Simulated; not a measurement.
YbSi2:
```
YbSi2
1.0
    4.00166     0.00000     0.00000
   -2.00083     3.46554     0.00000
    0.00000     0.00000     3.81328
Yb Si
1 2
Direct
  0.00000   0.00000   0.00000
  0.66667   0.33333   0.50000
  0.33333   0.66667   0.50000
```

Relaxed with PBEsol. Special points in fractions of this cell's reciprocal vectors: Γ (0.000, 0.000, 0.000); M (0.500, 0.000, 0.000); K (0.333, 0.333, 0.000); A (0.000, 0.000, 0.500); L (0.500, 0.000, 0.500); H (0.333, 0.333, 0.500).

### Question
List the band energies nearest the Fermi level at these points for DFT-PBEsol with PAW potentials.

### Answer
In eV from the Fermi level; about four levels below and three above (degenerate sets whole), none deeper than 8.9 eV; points with the same levels are listed once.

| k | below | above |
|---|---|---|
| Γ | -0.74 -0.74 -0.57 -0.35 | 0.02 1.51 1.51 |
| M | -0.69 -0.69 -0.64 -0.60 -0.53 | 1.73 2.79 3.47 |
| K | -0.64 -0.60 -0.45 -0.45 | 1.77 1.77 2.04 |
| A | -0.64 -0.64 -0.57 -0.44 -0.44 | 0.45 1.50 1.50 |
| L | -0.66 -0.65 -0.64 -0.59 | 0.32 3.90 4.54 |
| H | -0.69 -0.66 -0.66 -0.60 | 1.23 3.45 3.45 |

Space group P6/mmm. The first step of the workflow began from a Materials Project structure, measured or hypothetical; the Crystallography Open Database files this formula in space group No. 191, but the cells were not matched. Whether it is the stable phase at ambient conditions was not checked. Symmetry was held in the PBEsol relaxation; of distortions, only those at the zone centre were tested. No spin polarisation was allowed. The 4f shell is in the valence. No Hubbard U is applied. Scalar-relativistic: spin–orbit coupling is off unless named, which matters more the heavier the elements.

Potentials: the later of the program's two PAW sets.
